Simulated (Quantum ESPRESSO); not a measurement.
## Kohn-Sham bands of SiO2 (Cc)

```
SiO2
1.0
    2.52239    -4.33352     0.00000
    2.52239     4.33352     0.00000
   -0.23902     0.00000     8.31662
Si O
4 8
Direct
  0.77937   0.36993   0.71172
  0.36993   0.77937   0.21172
  0.44621   0.70809   0.83748
  0.70809   0.44621   0.33748
  0.44556   0.78956   0.02452
  0.78956   0.44556   0.52452
  0.58511   0.68571   0.31444
  0.68571   0.58511   0.81444
  0.44001   0.11363   0.27499
  0.11363   0.44001   0.77499
  0.54025   0.01095   0.73455
  0.01095   0.54025   0.23455
```

Structure: Materials Project mp-555235, symmetrised, not relaxed again. COD (Crystallography Open Database) has the formula in 34 space groups, this one among them (matched by group alone). Method: PBEsol plane waves in Quantum ESPRESSO 7.5 (PseudoDojo norm-conserving files, 68 Ry, no spin polarisation, no spin-orbit coupling), Bloch states on a 4×4×4 mesh through Γ, Wannier90 4.0.1. Density: 8×8×4 mesh, cold smearing 0.01 Ry.

Task: List the Kohn-Sham levels between −8 and 8.7 eV relative to the valence-band maximum at the high-symmetry points, as a band run of pw.x on that density gives them (levels within 2 meV counted together).

Result: 
```
point  k (reciprocal lattice)                                                                                                                                                                  levels (eV)
-----  ----------------------  ---------------------------------------------------------------------------------------------------------------------------------------------------------------------------
Γ           0.000 0.000 0.000    -6.49, -5.80, -5.76, -5.67, -5.40, -5.34, -3.00, -2.71, -2.57, -2.26, -2.13, -1.89, -1.82, -1.81, -1.78, -1.77, -1.10, -0.83, -0.49, -0.49, -0.09, 0.00, 5.73, 7.96, 8.65
Y          -0.500 0.500 0.000    -7.62, -7.43, -6.34, -5.54, -5.37, -5.12, -5.03, -3.07, -2.93, -2.88, -2.64, -2.27 (×2), -1.96, -1.70, -1.58, -1.42, -1.12, -0.93, -0.87, -0.65, -0.54, -0.18, 8.04, 8.34
M          -0.500 0.500 0.500                                -6.71 (×2), -5.33 (×2), -5.20 (×2), -3.01 (×2), -2.64 (×2), -2.29 (×2), -2.03 (×2), -1.57 (×2), -0.87 (×2), -0.65 (×2), -0.43 (×2), 8.36 (×2)
A           0.000 0.000 0.500                                -6.06 (×2), -5.67 (×2), -5.43 (×2), -2.66 (×2), -2.42 (×2), -2.25 (×2), -1.83 (×2), -1.78 (×2), -0.75 (×2), -0.42 (×2), -0.28 (×2), 6.56 (×2)
L_2        -0.500 0.000 0.500   -6.63, -6.59, -5.40, -5.32, -5.29, -5.12, -3.03, -2.92, -2.71, -2.47, -2.42, -2.25, -2.09, -1.95, -1.78, -1.65, -1.06, -0.89, -0.71, -0.62, -0.39, -0.29, 8.28, 8.35, 8.70
V_2        -0.500 0.000 0.000  -7.53, -7.38, -6.29, -5.46, -5.43, -5.16, -5.03, -3.11, -2.87, -2.83, -2.58, -2.37, -2.26, -2.05, -1.67, -1.65, -1.37, -1.35, -1.03, -0.87, -0.67, -0.56, -0.02, 7.97, 8.43
```
